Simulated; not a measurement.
## CmF3 (space group I4/mmm, from a cell of LaF3)

The computed numbers are results of PBEsol, scalar-relativistic (collinear spin) in a plane-wave PAW code at 420 eV, 8×8×8 k-mesh, Gaussian smearing of 0.05 eV; PAW files: the program's generated set soft_2.

```
Cm F
1.0
    -1.85939    1.85939    3.28445
     1.85939   -1.85939    3.28445
     1.85939    1.85939   -3.28445
Cm F
1 3
Direct
  0.00000 0.00000 0.00000
  0.25000 0.75000 0.50000
  0.75000 0.25000 0.50000
  0.50000 0.50000 0.00000
```

The structure was built from a prototype; whether the compound forms in it isn't claimed.

Magnetic state: ferromagnetic, site spin moments Cm 6.53 μB.

Path: Γ–X–P–N–Γ–M–S | S0–Γ | X–R | G–M, with Γ = (0.000, 0.000, 0.000), X = (0.000, 0.000, 0.500), P = (0.250, 0.250, 0.250), N = (0.000, 0.500, 0.000), M = (0.500, 0.500, -0.500), S = (0.330, 0.670, -0.330), S0 = (-0.330, 0.330, 0.330), R = (-0.160, 0.160, 0.500), G = (0.500, 0.500, -0.160) in reciprocal vectors of the calculation's cell.

**Question.** Is it a metal or an insulator, and if it has a gap, where are the band edges on this path?

**Answer.** An insulator with a gap of 2.81 eV on the path, the valence band topping at M and the conduction band bottoming at X; the smallest direct gap is 2.96 eV.

Levels between -6 and 6 eV from the Fermi level at the path's named points:
```tsv
point	spin	below E_F (eV)	above E_F (eV)
Γ	up	-5.41 -5.41 -3.38 -3.38 -2.89 -2.19 -2.12 -2.07 -2.07 -1.84 -1.62 -1.62	2.83 4.12 4.91 5.37
Γ	down	-5.90 -5.12 -5.12 -3.21 -3.21 -2.82	1.77 1.81 1.83 1.83 1.93 2.09 2.09 3.80 4.84
X	up	-5.94 -5.82 -4.37 -4.34 -4.10 -3.74 -2.93 -2.40 -2.27 -2.14 -2.02 -1.95 -1.66 -1.55	4.67 4.88
X	down	-5.70 -5.61 -4.12 -4.03 -4.03 -3.33 -2.80	1.41 1.59 1.72 1.85 1.89 2.01 2.03 5.80 5.97
P	up	-5.88 -5.88 -5.83 -4.36 -4.07 -4.04 -4.04 -3.04 -2.33 -2.33 -2.22 -2.05 -1.80 -1.80 -1.67	4.79
P	down	-5.63 -5.63 -5.60 -4.05 -4.00 -3.76 -3.76 -2.96	1.50 1.50 1.69 1.83 1.93 1.93 2.02 5.91
N	up	-5.45 -5.23 -4.99 -4.12 -3.88 -2.98 -2.34 -2.23 -2.21 -2.16 -2.06 -1.78 -1.74	4.82 5.88
N	down	-5.13 -4.95 -4.73 -4.01 -3.80 -2.94	1.45 1.67 1.69 1.78 1.79 1.99 2.02 5.89
M	up	-5.57 -4.39 -4.39 -4.23 -4.23 -3.76 -2.29 -2.23 -1.96 -1.96 -1.49 -1.49 -1.41	2.48 3.73 5.64
M	down	-5.96 -5.96 -5.21 -4.30 -4.30 -3.81 -3.81 -3.71	1.61 1.67 1.90 1.90 2.08 2.08 2.26 3.50 4.77
S and S0	up	-5.90 -5.72 -5.11 -4.93 -4.15 -3.68 -3.24 -2.25 -2.22 -2.18 -2.12 -2.09 -1.73 -1.55	4.35 5.11
S and S0	down	-5.66 -5.51 -4.97 -4.80 -3.87 -3.57 -3.06	1.54 1.68 1.69 1.75 1.79 2.00 2.12 5.44
R and G	up	-5.86 -5.76 -4.83 -4.35 -4.25 -3.67 -3.06 -2.29 -2.21 -2.19 -2.09 -1.95 -1.82 -1.63	5.13 5.35
R and G	down	-5.59 -5.58 -4.67 -4.09 -3.97 -3.48 -2.98	1.50 1.66 1.69 1.79 1.81 1.93 2.06
```

Formal charges Cm³⁺, F⁻ leave Cm³⁺ with an open 5f⁷ shell. A part-filled shell gives a gap only if something splits it: here on each such atom exchange fills one spin channel and leaves the other empty, so the half-filled shell acts almost as a closed one, and the gap is 2.81 eV.

Within 0.6 eV of the edges the projected states are 86 % Cm 5f at the top of the valence band and 98 % Cm 5f at the bottom of the conduction band. Without a U the empty f levels lie too low, so this edge is partly the functional's doing; with a U it could pass to the Cm d band and the gap widen.

Semilocal functionals without a U place occupied f levels too high and empty ones too low, so gaps that touch them come out too small. Scalar-relativistic only: spin–orbit splittings of the heavy atoms' levels are missing. The run wasn't fully tested for a lower electronic state. Site moments are of spin, integrated over atomic spheres. No antiparallel order was tried.

Cost: the run behind this (4 atoms in its input, 2 SCF iterations) needed 9.2 s of wall time on 4 threads (processor not recorded). The program was a development build.
